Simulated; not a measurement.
Relaxation of ScPd

All numbers below come from DFT PBEsol, scalar-relativistic, plane waves, PAW. (420 eV cutoff, 14×14×14 k-mesh, Gaussian smearing of 0.10 eV, no spin polarisation)

What was changed: uniaxial strain along c, with a, b and atoms relaxed: -2.0 %.

Input:

```yaml
crystal:
  lattice:
    - [3.284199406, 0.0, 0.0]
    - [0.0, 3.284199406, 0.0]
    - [0.0, 0.0, 3.2025029034]
  atoms:
    - { symbol: Sc, position: [0.5, 0.5, 0.5] }
    - { symbol: Pd, position: [0.0, 0.0, 0.0] }
basis:
  ecutwfc: 420
kpoints:
  mp_grid: { grid: [14, 14, 14] }
hamiltonian:
  xc: pbesol
scf:
  occupations: { method: gaussian, width: 0.1 }
output:
  forces: true
  stress: true
  eigenvalues: true
relax:
  adjacent_minimum: "off"
  f_tol: 0.008
  max_steps: 40
  cell: { stress_tol: 0.015, fix: [c, angles] }
```

F is the free energy. Steps run on the plane waves of an earlier cell, but the last one, and at times one on the way, on a freshly chosen basis, so a repeated geometry can differ a little in energy. The held parts of the cell keep their stress, so P needn't end at zero.

Steps:

```tsv
step	F − F(1) (eV)	largest force component (eV/Å)	V (Å³/atom)	P (GPa)
1	0.0000	0.000	17.271	1.13
2	0.0000	0.000	17.324	0.74
3	0.0000	0.000	17.296	0.94
4	0.0000	0.000	17.296	0.94
```

Relaxed structure:

```
CELL_PARAMETERS angstrom
3.28653 0.00000 0.00000
0.00000 3.28653 0.00000
0.00000 0.00000 3.20250
ATOMIC_POSITIONS crystal
Sc 0.50000 0.50000 0.50000
Pd 0.00000 0.00000 0.00000
```

The structure is tetragonal, space group P4/mmm (No. 123). Conventional cell: a = 3.287 Å, b = 3.287 Å, c = 3.203 Å, α = 90.00°, β = 90.00°, γ = 90.00°. Sc (site symmetry 4/mmm) has 8 Pd at 2.82 Å and 6 Sc at 3.20 to 3.29 Å as nearest neighbours. Pd (site symmetry 4/mmm) is surrounded by 8 Sc at 2.82 Å and 6 Pd at 3.20 to 3.29 Å.

The run converged. The run took about 11 core-seconds.